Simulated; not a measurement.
With DFT-r²SCAN with PAW potentials, ZnPt in the L1₀ or tetragonal B2 structure (P4/mmm) relaxes to a = 2.855 Å, c = 3.471 Å. Against the elements it lies at -0.63 eV/atom, with no fitted shifts.

Electronic character: metallic (no gap).

The workflow started from a Materials Project entry (that database holds measured and hypothetical structures alike); the Crystallography Open Database files this formula in space group No. 123, but the cells were not matched. Whether it is the stable phase at ambient conditions was not checked. The cell was relaxed with r²SCAN under the symmetry of its start; its stability against distortions is not shown here. The run is not spin-polarised. Axis ratios of metals converge slowly with the k-mesh, so a and c are less sure than the volume. The references are the lowest solids computed at this level, not always the standard phases. Spin–orbit coupling is left out wherever it is not named.

Potentials: the later of the program's two PAW sets.
